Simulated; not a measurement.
**Two inputs for ZnS with Au replacing Zn**

Cell: a supercell of ZnS (space group P6_3mc) built from a structure deposited in the COD (the entry's cell lengths or inner coordinates differ somewhat from later room-temperature determinations), with all atoms left at the host's positions.

Space group P31m (No. 157); a = 6.6026, c = 18.6900 Å, γ = 120.00°.

| site | Wyckoff | site symmetry | x | y | z |
| --- | --- | --- | --- | --- | --- |
| Zn1 | 3c | ..m | 0.6667 | 0.6667 | 0.0000 |
| Zn4 | 3c | ..m | 0.6667 | 0.6667 | 0.5000 |
| Au | 1a | 3.m | 0.0000 | 0.0000 | 0.1667 |
| Zn8 | 2b | 3.. | 0.3333 | 0.6667 | 0.1667 |
| Zn10 | 3c | ..m | 0.0000 | 0.6667 | 0.6667 |
| Zn13 | 3c | ..m | 0.0000 | 0.6667 | 0.3333 |
| Zn16 | 1a | 3.m | 0.0000 | 0.0000 | 0.8333 |
| Zn17 | 2b | 3.. | 0.3333 | 0.6667 | 0.8333 |
| S19 | 3c | ..m | 0.6667 | 0.6667 | 0.1250 |
| S22 | 3c | ..m | 0.6667 | 0.6667 | 0.6250 |
| S25 | 1a | 3.m | 0.0000 | 0.0000 | 0.2917 |
| S26 | 2b | 3.. | 0.3333 | 0.6667 | 0.2917 |
| S28 | 3c | ..m | 0.0000 | 0.6667 | 0.7917 |
| S31 | 3c | ..m | 0.0000 | 0.6667 | 0.4583 |
| S34 | 1a | 3.m | 0.0000 | 0.0000 | 0.9583 |
| S35 | 2b | 3.. | 0.3333 | 0.6667 | 0.9583 |

One atom of each set is listed.

Reference run. The numbers come from a DFT calculation (PBE, plane waves and PAW, scalar-relativistic, 420 eV cutoff, Γ-centred 3×3×1 k-points, Fermi–Dirac smearing 0.01 eV, cell charge +1).

(1) The input is changed as follows: `hamiltonian.dispersion`: not typed → d3bj; `scf.occupations.width`: 0.01 → not typed; `scf.occupations.method`: fermi_dirac → tetrahedron_uncorrected; `scf.occupations.method`: tetrahedron_uncorrected → cold; `scf.occupations.width`: not typed → 0.05. What happens to V_zz (10²¹ V/m²) and η?

## Answers

(1) 

```csv
site,V_zz reference,η reference,V_zz changed,η changed
Au,8.18,0.00,7.83,0.00
Zn10,0.27,0.04,0.18,0.05
Zn13,0.49,0.29,0.48,0.35
Zn16,0.38,0.00,0.28,0.00
Zn17,0.70,0.00,0.58,0.00
S19,2.32,0.47,2.31,0.49
S22,1.25,0.00,0.98,0.01
S25,5.85,0.00,5.61,0.00
S26,0.69,0.00,0.63,0.00
S28,0.70,0.05,0.56,0.07
S31,1.91,0.02,1.74,0.01
S34,0.23,0.00,0.30,0.00
```

The largest change of V_zz is on Au, from 8.18 to 7.83. In per cent, |V_zz| changes by -4 on Au, -4 to 0 on S (all sites that start above 2). The table leaves out 4 of the 16 sites, with |V_zz| up to 1.04; their tensors move by 0.03 at most along any direction. The statements above cover all sites. The dispersion term itself leaves the density as it is. SCF iterations: 16 and 13.

On the reference run: The run isn't spin-polarised, and a state with spin may lie lower. The defect repeats with the cell of 36 atoms, so it feels its images: sites between two images don't show the values beside a lone defect, and zeros or small values of η there can come from the images' arrangement. S and Zn carry a gradient in the pure host already, so the values there aren't the defect's effect alone. A uniform background compensates the cell's charge. The defect cell has no gap above 0.1 eV on its mesh, so the values can hang on the smearing and the k-mesh. Spin–orbit coupling is left out, which by the program's warning shifts gradients at and beside heavy atoms such as Au by some per cent, and by up to a factor of two. The neighbours have not yet relaxed around the defect (largest force 1.1 eV/Å), so a real crystal will differ.

Time and hardware: of two timed runs behind this (inputs of 36 atoms), the shorter took 1.9 min of wall time and the longer 2 min, on one thread of Arm Neoverse V1. Launch command: `dft run input.yaml --threads 1 --pin off --max-ram 3072MiB --backend cpu --events-out ev --progress --plain --runs-dir out`. The machines were shared, and the program was a development build.
